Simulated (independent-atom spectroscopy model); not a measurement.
Data sheet for Ca₅Ge₃ from an independent-atom model

Density 3.135 g/cm³ (from a cell in the Crystallography Open Database); formula mass 418 g/mol; mass fractions Ca 47.9 %, Ge 52.1 %.

**Photoelectron survey.** Simulated survey. Each area is atoms × Dirac-Hartree-Slater cross section × dipole angular factor (unpolarised light) × TPP-2M mean free path, with flat transmission and tabulated elemental binding energies, so there are no chemical shifts. The TPP-2M gap parameter is set to 0, which shortens the paths if the solid is an insulator. Listed are full shells bound by more than 14 eV, with kinetic energy above 150 eV and area above 1 % of the strongest (a doublet is listed only if both partners pass the cuts on binding and kinetic energy, and then whole if its stronger partner passes 1 %); Auger lines and the 2s levels of N, O and F are left out, and shallow levels are bands in real solids.

Conditions: photon energy 1253.6 eV, 54.7° between source and analyser.

| binding energy (eV) | assignment | relative intensity |
| --- | --- | --- |
| 25.4 | Ca 3p | 18.9 |
| 29.2 | Ge 3d5/2 | 20.8 |
| 29.8 | Ge 3d3/2 | 14.2 |
| 44.3 | Ca 3s | 11.5 |
| 120.8 | Ge 3p3/2 | 46.2 |
| 124.9 | Ge 3p1/2 | 23.8 |
| 180.1 | Ge 3s | 21.1 |
| 346.2 | Ca 2p3/2 | 100.0 |
| 349.7 | Ca 2p1/2 | 51.1 |
| 438.4 | Ca 2s | 62.1 |

**Electron mean free paths.** Computed with TPP-2M (inelastic) and free-atom Dirac partial waves (elastic, transport); the effective attenuation length for overlayers is L = λ(1 − 0.738 ω) with albedo ω = λ/(λ + λ_tr). The TPP-2M gap parameter is set to 0, which shortens the paths if the solid is an insulator. Both formulas are extrapolated above 2 keV.

TPP-2M valence count per formula unit: 22; free-electron plasmon energy 11.7 eV.

```
energy (eV)  inelastic λ (nm)  elastic (nm)  transport (nm)  albedo  attenuation length (nm)
        100             0.585         0.397            1.08   0.351                    0.434
        300              1.12         0.672            2.47   0.311                    0.860
        722              2.11          1.10            6.69   0.239                     1.73
       1000              2.71          1.34            10.2   0.209                     2.29
       1400              3.53          1.66            16.2   0.179                     3.06
       5000              10.0          3.96             109   0.084                     9.39
       9090              16.6          6.24             286   0.055                     15.9
      10000              18.0          6.71             333   0.051                     17.4
```

**Core-loss edges.** Calculated core-loss signals from Born partial cross sections, each subshell integrated from its own tabulated edge; fine structure, white lines and giant resonances are missing. Listed are K, p, d and f edges from 35 to 3200 eV; where a pair is split by more than 0.35 of the window only the lower edge is given, and overlap of windows is ignored.

Conditions: 200 keV beam, collection semi-angle 20 mrad, window 100 eV.

```
edge (eV)  assignment  relative intensity  cross section (b)
      121     Ge M2,3                63.4              14700
      346     Ca L2,3               100.0              13900
     1217     Ge L2,3                 3.7                861
```

**Electron-excited X-ray lines.** Simulated for a thin foil from relativistic binary-encounter-Bethe cross sections with tabulated yields, Coster-Kronig feeding and branching; no absorption or detector response. Only a fixed set of main lines is modelled (Kα, Kβ; from Sc Lℓ, Lη, Lα, Lβ1-4,6,15, Lγ1-3; from Gd Mα and Mβ, which are rough), and Siegbahn partners within 80 eV are merged at their weighted mean. Lines under 0.5 % are left out.

Conditions: 100 keV beam, spectrum up to 10 keV.

```
energy (keV)  assignment  relative intensity
       1.037       Ge Lℓ                 3.1
       1.068       Ge Lη                 1.2
       1.188    Ge Lα1,2                63.3
       1.219      Ge Lβ1                26.7
       1.291    Ge Lβ3,4                 3.5
       3.690    Ca Kα1,2               100.0
       4.013    Ca Kβ1,3                12.6
       9.876    Ge Kα1,2                45.2
```
